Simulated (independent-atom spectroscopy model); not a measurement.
**X-ray reflectivity of TiN / GaAs**

Calculated: specular X-ray reflectivity by Parratt recursion with Névot-Croce roughness and Henke factors; no beam divergence or background; θ is the grazing angle of incidence, not 2θ. Photon energy 10000 eV; layers from the top.

| layer | density (g/cm³) | thickness (nm) | roughness of its top (nm) |
| --- | --- | --- | --- |
| TiN | 4.87 | 9.4 | 0.4 |
| GaAs | 5.32 | substrate | 0.9 |

(θ (°), log₁₀ R): (0.100, -0.02), (0.150, -0.03), (0.200, -0.05), (0.250, -0.38), (0.300, -1.02), (0.350, -1.46), (0.400, -1.84), (0.450, -2.15), (0.500, -2.37), (0.550, -2.53), (0.600, -2.68), (0.650, -2.83), (0.700, -3.01), (0.750, -3.18), (0.800, -3.33), (0.850, -3.46), (0.900, -3.56), (0.950, -3.66), (1.000, -3.77), (1.050, -3.88), (1.100, -4.00), (1.150, -4.12), (1.200, -4.22), (1.250, -4.31), (1.300, -4.40), (1.350, -4.49), (1.400, -4.59), (1.450, -4.68), (1.500, -4.78), (1.550, -4.87), (1.600, -4.96), (1.650, -5.05), (1.700, -5.13), (1.750, -5.22), (1.800, -5.31), (1.850, -5.40), (1.900, -5.49), (1.950, -5.58), (2.000, -5.66), (2.050, -5.75)

The reflectivity stays below one half from 0.25° on. Away from its ends the grid shows no minima deeper than 0.02 in log₁₀ R, and log₁₀ R is -5.7 at 2.05°.
